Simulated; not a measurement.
Method: DFT PBE, scalar-relativistic, plane waves, PAW, and for the lanthanide a 4f-in-core norm-conserving potential. All cells share a 690 eV cutoff and Γ-centred k meshes spaced at most about 0.3 Å⁻¹ (about 0.25 or finer for metals, 2π included). No spin polarisation.

Temperature and zero-point effects are left out.

Task: Order these relaxed structures of SmO₃ by energy, lowest first, with the energy over the lowest of them.
A.

Space group Im-3m (No. 229). a = 4.686 Å, b = 4.686 Å, c = 4.686 Å, α = 90.00°, β = 90.00°, γ = 90.00°
```tsv
atom	site	symmetry	x	y	z
Sm	2a	m-3m	0.0000	0.0000	0.0000
O	6b	4/mm.m	0.5000	0.0000	0.0000
```

B.

Space group P-6m2 (No. 187). a = 4.094 Å, b = 4.094 Å, c = 4.469 Å, α = 90.00°, β = 90.00°, γ = 120.00°
```json
{"atom": "Sm", "site": "1b", "symmetry": "-6m2", "x": "0.0000", "y": "0.0000", "z": "0.5000"}
{"atom": "O", "site": "1a", "symmetry": "-6m2", "x": "0.0000", "y": "0.0000", "z": "0.0000"}
{"atom": "O", "site": "2h", "symmetry": "3m.", "x": "0.3333", "y": "0.6667", "z": "0.6652"}
```

C.

Space group P6/mmm (No. 191). a = 4.130 Å, b = 4.130 Å, c = 3.152 Å, α = 90.00°, β = 90.00°, γ = 120.00°
```csv
atom,site,symmetry,x,y,z
Sm,1a,6/mmm,0.0000,0.0000,0.0000
O,3g,mmm,0.5000,0.0000,0.5000
```

Result: B (0 meV/atom), A (146 meV/atom), C (271 meV/atom). Counting O atoms around Sm (those within 1.25 times the shortest such distance or 1.15 times the sum of covalent radii, 1.27 where that leaves under three; a plus sign parts nearer from farther groups): B has Sm 2+6; A has Sm 6; C has Sm 12. B holds O–O pairs (shortest 1.48 Å, as in peroxide) (bonds between like non-metal atoms; other contacts aren't counted). All come from invented guesses. The lowest form computed isn't among them: it has space group P1 (No. 1), 13.4 Å³/atom and lies 0.40 eV/atom below the best shown.

In P-6m2, Im-3m, P6/mmm an odd number of valence electrons (the lanthanide is held trivalent, its 4f shell in the core) allows no gap without spin; another valence of the lanthanide, a larger cell or a magnetic state could open one. Cells relaxed within their symmetry can be saddle points. Some candidate types were left out of the draw beforehand, so a known form may be missing.

The lanthanide is trivalent by construction, without f bands, f moments or other valences.
